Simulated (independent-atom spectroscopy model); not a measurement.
# Microprobe k-ratios of VSb₂

Material: VSb₂, density 8.079 g/cm³ (from a cell in the Crystallography Open Database). Simulated microprobe data: single-scattering Monte Carlo (8000 tracks, Dirac elastic cross sections, Joy-Luo stopping), k-ratios against notional pure-element standards, absorption on the way out, no fluorescence or Coster-Kronig feeding. H to Be give no line.

Beam 25 keV at normal incidence, take-off angle 52.5°.

```csv
line,mass share (%),k-ratio,k / mass fraction,escaping fraction,mean depth (nm)
V Kα,17.3,0.141,0.82,0.72,470
Sb Lα,82.7,0.822,0.99,0.84,490
```

Run: 1.3 s of CPU time on 1 thread of Intel(R) Xeon(R) Processor @ 2.60GHz (shared host), peak memory 0.87 GiB. The time includes the standards where they had not yet been cached.
